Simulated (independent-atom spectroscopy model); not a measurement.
**ScAu₂: ion backscattering**

Material: ScAu₂, density 13.235 g/cm³ (from a DFT-relaxed cell). Simulated ion backscattering from a thin film (Rutherford cross sections with L'Ecuyer screening, mean atomic weights, no energy loss or resonances); ideal resolution, and atoms about as light as the ion give no peak.

Conditions: 2 MeV ⁴He ions, scattering angle 170°.

```tsv
energy (keV)	assignment	relative intensity	kinematic factor	cross section (b/sr)
1403	Sc	3.5	0.7016	0.569
1845	Au	100.0	0.9225	8.07
```
